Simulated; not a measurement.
A plane-wave DFT run (scalar-relativistic PAW potentials unless the input names others): input and command.

```yaml
crystal:
  lattice:
    - [0.0, 5.1395401174, 5.1395401174]
    - [5.1395401174, 0.0, 5.1395401174]
    - [5.1395401174, 5.1395401174, 0.0]
  atoms:
    - { symbol: Na, position: [0.75, 0.75, 0.75] }
    - { symbol: Na, position: [0.25, 0.25, 0.25] }
    - { symbol: Al, position: [0.0, 0.0, 0.0] }
    - { symbol: Hg, position: [0.5, 0.5, 0.5] }
    - { symbol: Cl, position: [0.7924571955, 0.2075428045, 0.2075428045] }
    - { symbol: Cl, position: [0.2075428045, 0.2075428045, 0.7924571955] }
    - { symbol: Cl, position: [0.2075428045, 0.7924571955, 0.7924571955] }
    - { symbol: Cl, position: [0.2075428045, 0.7924571955, 0.2075428045] }
    - { symbol: Cl, position: [0.7924571955, 0.2075428045, 0.7924571955] }
    - { symbol: Cl, position: [0.7924571955, 0.7924571955, 0.2075428045] }
basis:
  ecutwfc: 420
kpoints:
  mp_grid: { grid: [6, 6, 6], kspacing: 0.3 }
hamiltonian:
  xc: pbe
scf:
  occupations: { method: gaussian, width: 0.1 }
  max_iter: 60
output:
  forces: true
  eigenvalues: true
  stress: true
```

```bash
dft run input.yaml --threads 2 --pin off --max-ram 2662MiB --backend cpu --events-out ev --progress --plain --runs-dir out
```

Q: What will the program do with this input?

A: The program refuses it, because of a mesh typed together with a spacing (kpoints.mp_grid.kspacing: not typed → 0.3). Without that key it is accepted.

Abridged log:
```
Error: invalid value for `kpoints.mp_grid.kspacing`: mutually exclusive with `grid` — set one or the other
```